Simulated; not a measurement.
One stationary structure of MgB₂. Space group P6/mmm (No. 191), AFLOW prototype AB2_hP3_191_a_d (C32, as in AlB2). These are PBEsol (plane waves to 420 eV, PAW, scalar-relativistic) values and carry that method's errors.

```cif
data_B2Mg
_chemical_formula_sum 'Mg1 B2'
_space_group_name_H-M_alt 'P6/mmm'
_space_group_IT_number 191
_space_group_name_Hall '-P 6 2'
_cell_length_a 3.06323
_cell_length_b 3.06323
_cell_length_c 3.49988
_cell_angle_alpha 90.000
_cell_angle_beta 90.000
_cell_angle_gamma 120.000
loop_
_atom_site_label
_atom_site_type_symbol
_atom_site_symmetry_multiplicity
_atom_site_Wyckoff_symbol
_atom_site_fract_x
_atom_site_fract_y
_atom_site_fract_z
_atom_site_occupancy
Mg1 Mg 1 a 0.00000 0.00000 0.00000 1
B1 B 2 d 0.33333 0.66667 0.50000 1
```

Volume per atom: 9.48 Å³
Band gap: zero (metallic)
Density of states at the Fermi level: about 0.23 states/eV/atom (0.05 eV Fermi–Dirac broadening, 17×17×13 k-mesh)
Shortest distances: B–B 1.77 Å; B–Mg 2.49 Å; Mg–Mg 3.06 Å
k-mesh: 17×17×13

Band energies at high-symmetry points (eV from the Fermi level; labels of this space group; no spin-orbit coupling), from −5 eV up to 3.3 eV:

```csv
point,energies
Γ,-2.95 0.42 0.42 1.70
M,-2.16 0.24 3.14
K,1.85 1.85
A,0.80 0.80
L,-3.58 -1.87 -1.30
H,-2.02 -2.02
```

No spin polarisation in the result.

The run could not lose the symmetry of its start; a randomly shaken copy of 3 atoms returns to this structure.

All atoms sit on sites fixed by symmetry, so only the cell could relax.
